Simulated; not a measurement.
**Data sheet: Co (DFT)**

Co:
```
CELL_PARAMETERS angstrom
      0.00000     2.51762     2.51762
      2.51762     0.00000     2.51762
      2.51762     2.51762     0.00000
ATOMIC_POSITIONS crystal
  Co 0.00000 0.00000 0.00000
  Co 0.25000 0.25000 0.25000
```
Starting moments (μB, in the order of the atoms Co Co): 1.9 1.9.

Space group Fd-3m (No. 227), diamond; conventional cell a = 5.035 Å, b = 5.035 Å, c = 5.035 Å, α = 90.00°, β = 90.00°, γ = 90.00°.

Method: plane-wave PAW r²SCAN. Structure relaxed to zero pressure with the same functional. Other levels are named where they apply.

**Cell and energy**

```json
{
  "volume_per_atom": "15.96 Å³",
  "density": "6.13 g/cm³"
}
```

**Electronic structure**

```json
{
 "electronic_character": "metallic (no gap)",
 "Density of states at the Fermi level": "0.89 states/eV per atom (mean over ±0.08 eV)"
}
```

**Magnetism**

```json
{
  "magnetic_order": "ferromagnetic",
  "net_moment": "1.84 μB per atom"
}
```

**Mechanics**

```json
{
 "Bulk modulus (Birch–Murnaghan fit)": "110 GPa",
 "Pressure derivative B′": "4.7"
}
```

The start of the workflow was typed in or built on a structure type; the Crystallography Open Database copy checked does not list it. It is not the phase usual at ambient conditions (space group No. 194). The r²SCAN relaxation kept the symmetry of its start; its stability against distortions is not shown here. Spin order of the final state: ferromagnetic, chosen from 4 collinear starts compared on coarse meshes (ties went to the first, and starts can fall back to one state), not a proven ground state. Other orbital occupations within this spin state were not tried. For itinerant 3d metals, meta-GGAs of the SCAN family and hybrids are commonly reported to give too large moments.

Potentials: the later of the program's two PAW sets.
